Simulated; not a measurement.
Y$_{2}$C:
```
CELL_PARAMETERS angstrom
      1.80344     1.04122     6.14138
     -1.80344     1.04122     6.14138
      0.00000    -2.08243     6.14138
ATOMIC_POSITIONS crystal
  Y  0.73979 0.73979 0.73979
  Y  0.26021 0.26021 0.26021
  C  0.00000 0.00000 0.00000
```

Relaxed with PBE. Special points in fractions of this cell's reciprocal vectors: Γ (0.000, 0.000, 0.000); T (0.500, 0.500, 0.500); H2 (0.814, 0.186, 0.500); H0 (0.500, -0.186, 0.186); L (0.500, 0.000, 0.000); S0 (0.343, -0.343, 0.000); S2 (0.657, 0.000, 0.343); F (0.500, 0.000, 0.500).

Problem. List the band energies nearest the Fermi level at these points for DFT-PBE with PAW potentials.

Solution. In eV from the Fermi level; about four levels below and three above (degenerate sets whole), none deeper than 8.9 eV; points with the same levels are listed once.

| k | below | above |
|---|---|---|
| Γ | -3.41 -1.96 -1.35 -1.35 | 2.10 2.12 2.12 |
| T | -3.96 -1.30 -1.30 -0.75 | 0.95 2.29 2.29 |
| H2 | -8.51 -2.25 -2.18 -1.42 | 0.10 0.55 1.27 |
| L | -1.56 -1.17 -0.28 -0.05 | 0.84 3.47 3.81 |
| S0 | -8.51 -2.23 -2.17 -1.41 | 0.08 0.54 1.32 |
| F | -1.45 -1.26 -0.43 -0.05 | 1.35 3.56 4.31 |

Space group R-3m. The workflow started from a Materials Project entry (that database holds measured and hypothetical structures alike); the Crystallography Open Database files this formula in space group No. 166, but the cells were not matched. Its standing as an ambient phase is unchecked. The PBE relaxation kept the symmetry of its start; whether a distortion lowers the energy is not shown. No spin polarisation was allowed. Spin–orbit coupling is left out wherever it is not named.

Potentials: the later of the program's two PAW sets.
